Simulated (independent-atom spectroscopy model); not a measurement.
**Lu₇Te: calculated X-ray and electron spectroscopy data**

Density 9.891 g/cm³ (from a cell in the Crystallography Open Database); formula mass 1350 g/mol; mass fractions Lu 90.6 %, Te 9.4 %.

**Electron-excited X-ray lines.** Line intensities are computed for a thin foil, without absorption or detector efficiency. Only a fixed set of main lines is modelled (Kα, Kβ; from Sc Lℓ, Lη, Lα, Lβ1-4,6,15, Lγ1-3; from Gd Mα and Mβ, which are rough), and Siegbahn partners within 80 eV are merged at their weighted mean. Lines under 0.5 % are left out.

Conditions: 200 keV beam, spectrum up to 20 keV.

```
energy (keV)  assignment  relative intensity
       1.582    Lu Mα1,2               100.0
       1.633       Lu Mβ                27.8
       3.768    Te Lα1,2                 7.6
       4.029      Te Lβ1                 3.4
       4.101    Te Lβ3,4                 1.4
       4.302   Te Lβ2,15                 1.0
       6.753       Lu Lℓ                 2.5
       7.650    Lu Lα1,2                55.8
       7.857       Lu Lη                0.65
       8.607      Lu Lβ4                 4.7
       8.709      Lu Lβ1                24.1
       8.738      Lu Lβ6                0.59
       8.847      Lu Lβ3                 6.1
       9.048   Lu Lβ2,15                 9.6
      10.144      Lu Lγ1                 4.3
      10.490    Lu Lγ2,3                 2.7
```

**Photoelectron survey.** Simulated survey. Each area is atoms × Dirac-Hartree-Slater cross section × dipole angular factor (unpolarised light) × TPP-2M mean free path, with flat transmission and tabulated elemental binding energies, so there are no chemical shifts. The TPP-2M gap parameter is set to 0, which shortens the paths if the solid is an insulator. At this photon energy non-dipole terms are ignored and TPP-2M is extrapolated. Listed are full shells bound by more than 14 eV, with kinetic energy above 150 eV and area above 1 % of the strongest (a doublet is listed only if both partners pass the cuts on binding and kinetic energy, and then whole if its stronger partner passes 1 %); Auger lines and the 2s levels of N, O and F are left out, and shallow levels are bands in real solids.

Conditions: photon energy 9251.7 eV, 54.7° between source and analyser.

```
binding energy (eV)  assignment  relative intensity
               26.7    Lu 5p3/2                 3.4
               33.6    Lu 5p1/2                 2.2
               57.3       Lu 5s                 2.7
              103.3       Te 4p                 1.5
              196.3    Lu 4d5/2                13.0
              206.1    Lu 4d3/2                 9.9
              359.2    Lu 4p3/2                25.9
              412.4    Lu 4p1/2                15.5
              506.8       Lu 4s                15.2
              573.0    Te 3d5/2                 1.2
              583.4    Te 3d3/2                0.90
              820.8    Te 3p3/2                 4.8
              870.8    Te 3p1/2                 2.8
             1006.0       Te 3s                 3.7
             1589.0    Lu 3d5/2                58.5
             1639.0    Lu 3d3/2                43.9
             2024.0    Lu 3p3/2               100.0
             2264.0    Lu 3p1/2                57.1
             2491.0       Lu 3s                48.2
             4341.0    Te 2p3/2                19.3
             4612.0    Te 2p1/2                10.8
             4939.0       Te 2s                10.4
```

**Photon attenuation.** Calculated by the mixture rule from the Elam, Ravel and Sieber tables (narrow beam).

```tsv
hν (keV)	μ/ρ (cm²/g)	half-value layer (mm)	photo (%)	coherent (%)	incoherent (%)
3.17	1412	0.000496	99.4	0.6	0.0
10	214.4	0.00327	98.1	1.9	0.0
15	117.7	0.00595	97.7	2.2	0.1
17.48	78.85	0.00889	97.1	2.8	0.1
20	55.49	0.0126	96.5	3.4	0.1
50	5.861	0.120	89.6	8.7	1.7
122.1	2.288	0.306	90.5	5.0	4.5
241	0.4463	1.57	72.6	7.6	19.9
300	0.2858	2.45	63.0	7.9	29.1
669	0.09123	7.68	27.2	5.3	67.5
```

**X-ray fluorescence.** Simulated primary fluorescence of a thick homogeneous sample (Sherman equation, xraylib cascade cross sections); no secondary enhancement or detector response. Only a fixed set of main lines is modelled (Kα, Kβ; from Sc Lℓ, Lη, Lα, Lβ1-4,6,15, Lγ1-3; from Gd Mα and Mβ, which are rough), and Siegbahn partners within 80 eV are merged at their weighted mean. Lines under 1 keV or 0.3 % are left out.

Conditions: 59.54 keV photons, incidence 90°, take-off 30° from the surface.

```csv
energy (keV),assignment,relative intensity,depth (μm)
6.753,Lu Lℓ,0.31,2.0
7.650,"Lu Lα1,2",9.3,2.7
8.607,Lu Lβ4,3.3,3.7
8.709,Lu Lβ1,8.8,3.8
8.847,Lu Lβ3,4.7,4.0
9.048,"Lu Lβ2,15",2.4,4.2
10.144,Lu Lγ1,1.0,2.4
10.490,"Lu Lγ2,3",1.0,2.0
27.202,Te Kα2,52.5,19
27.472,Te Kα1,100.0,20
30.978,"Te Kβ1,3",38.2,26
31.704,Te Kβ2,8.0,28
```

The depth is the 1/e sampling depth of each line in this geometry.
